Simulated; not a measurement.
Input file for the program:

Input:
```yaml
crystal:
  lattice:
    - [3.0562169608, 0.0, 0.0]
    - [0.0, 3.0562169608, 0.0]
    - [0.0, 0.0, 3.4240279255]
  atoms:
    - { symbol: Ta, position: [0.5, 0.5, 0.5] }
    - { symbol: Ru, position: [0.0, 0.0, 0.0] }
kpoints:
  mp_grid: { grid: [13, 13, 12] }
basis: { xc_grid: 2 }
hamiltonian:
  xc: pbe
  pseudopotentials: { kind: paw }
scf:
  occupations: { method: gaussian, width: 0.1 }
checkpoint: { read: metal.run }
output: { bader: true, populations: true }
```

Output (shortened):

```
Pseudopotential: Ta, paw, valence charge 13
Pseudopotential: Ru, paw, valence charge 16
Functional definition: PBE
Crystal: 2 atoms, lattice volume = 31.982 Å³
Basis set: ecut = 420 eV, 643 PW (Γ), exchange–correlation on 48×48×48 points (8 copies of the dense FFT grid, shifted against one another)
Bands: 23, of which v1, the nominal top of the filled ones, is band 15 counted from 1 (14 counted from 0)
Symmetry: 16 space group operations
Space group: P4/mmm (ITA 123), of the structure as read, at distance tolerance 3.2e-5 Å
k-points: 196 of 2028
Stability of the state it starts from, as read at its close in the unpolarized treatment …
iter 1 solved again at ethr=9.14e-9 eV; its pass at ethr=3.10e-3 eV (dr2=2.65e-6 eV) is discarded
SCF iter   1: F=—  HF=-15811.558675 eV  |F-HF|=—  |Δ(HF+E_count)|=         —  Δρ=6.20e-7  dr2=1.18e-10  ethr=9.14e-9  ⟨swp⟩=3.3  Hψ=33422  notcnv=0
preconditioner: auto → none
SCF iter   2: F=-15811.558675 eV  HF=-15811.558675 eV  |F-HF|=1.64e-11  |Δ(HF+E_count)|=  4.86e-10  Δρ=3.03e-7  dr2=2.22e-11  ethr=1.00e-12  ⟨swp⟩=5.5  Hψ=15139  notcnv=0
SCF 1 converged in 2 iterations: F = -15811.558675 eV  dr2 = 2.22e-11
SCF converged after 2 iterations
Free energy (F): -15811.558675 eV
Harris-Foulkes:  -15811.558675 eV  (|F-HF|=1.64e-11)
Internal energy: -15811.548010 eV  (E = F + TS)
E sigma→0 (E₀):  -15811.553343 eV
Entropy (-TS):   -0.010665 eV (-5.333 meV/atom)
Fermi energy:    21.113226 eV
--- Per-component energies (eV) ---
  E_band       = -179.271466
  E_kinetic    = 879.764784
  E_local      = -1943.641395  (includes V_loc(G=0)·N_el)
  E_nonlocal   = 357.238961
  E_hartree    = 652.700778
  E_xc         = -409.136752
  E_vxc        = -443.405628  (∫ρ·V_xc dr)
  E_paw        = -11857.285365  (= ΣΔE_a)
  E_vpaw       = -334.629904  (= ΣTr[D̂ρ^β])
  E_aug_tail   = -0.000019  (compensation charges beyond the density's cutoff)
  E_ewald      = -3491.189001
  E_smearing   = -0.010665  (= −TS)
  E_closure    =  0.000000  (closes the sum)
  Σ components = -15811.558675   (vs F -15811.558675, Δ=0.00e0)
  [band-id]    e_kinetic+e_local+e_nonlocal+2·e_hartree+e_vxc+e_vpaw+e_augmentation_tail = -179.271646   (vs E_band -179.271466, Δ=-1.80e-4)
--- Band table (eV; the first three rows and the last of 196) ---
  k-point 0: bands = ["-51.7645", "-47.2829", "-21.7599", "-21.7216", "-21.7216", "-13.7100", "-13.5683", "-13.5683", "12.5511", "15.3928", "15.6250", "18.8199", "18.8199", "19.7164", "21.5187", "22.9368", "25.4075", "25.5155", "25.5155", "27.4063", …
  k-point 1: bands = ["-51.7642", "-47.2829", "-21.7618", "-21.7209", "-21.7209", "-13.7222", "-13.5690", "-13.5690", "12.6821", "15.4810", "15.6901", "18.8417", "18.8417", "19.7515", "21.3635", "22.9104", "25.1490", "25.1490", "25.3325", "27.0219", …
  k-point 2: bands = ["-51.7633", "-47.2828", "-21.7670", "-21.7191", "-21.7191", "-13.7552", "-13.5710", "-13.5710", "13.0640", "15.7257", "15.8830", "18.9086", "18.9086", "19.8515", "20.9350", "22.7980", "24.3488", "24.3488", "25.1255", "26.1176", …
  k-point 195: bands = ["-51.7372", "-47.2394", "-21.8520", "-21.8513", "-21.7625", "-13.9628", "-13.9615", "-13.7979", "17.3167", "17.6175", "17.7716", "18.1049", "18.5965", "18.6071", "20.7714", "21.5183", "24.7461", "26.0699", "28.8219", "29.2308", …
--- Löwdin populations: 2 sites ---
  site symbol       q [e]
     0     Ta     12.6709
     1     Ru     16.1101
  spilling = 0.007550 (of n_electrons = 29.000000)
--- Bader charges: 2 sites ---
  site symbol  charge [e]  shift [e]
     0     Ta      1.0976     0.0011
     1     Ru     -1.0976     0.0011
  shift: an alarm, by how much a part of what the PAW files miss would move the charge. Where it is large, compare
  with a run on PAW files of another source; a small one proves nothing
  estimated error of the sums over rays = 7.1e-4 e
```

Cost: very roughly 21 core-seconds on shared cores.

The first step of the workflow began from a Materials Project structure, measured or hypothetical; the Crystallography Open Database files this formula in space group No. 123, but the cells were not matched. Whether it is the stable phase at ambient conditions was not checked. The cell was relaxed with PBE under the symmetry of its start; of distortions, only those at the zone centre were tested. No spin polarisation was allowed. Scalar-relativistic: spin–orbit coupling is off unless named, which matters more the heavier the elements.

Potentials: the later of the program's two PAW sets.

The program is a plane-wave DFT code.
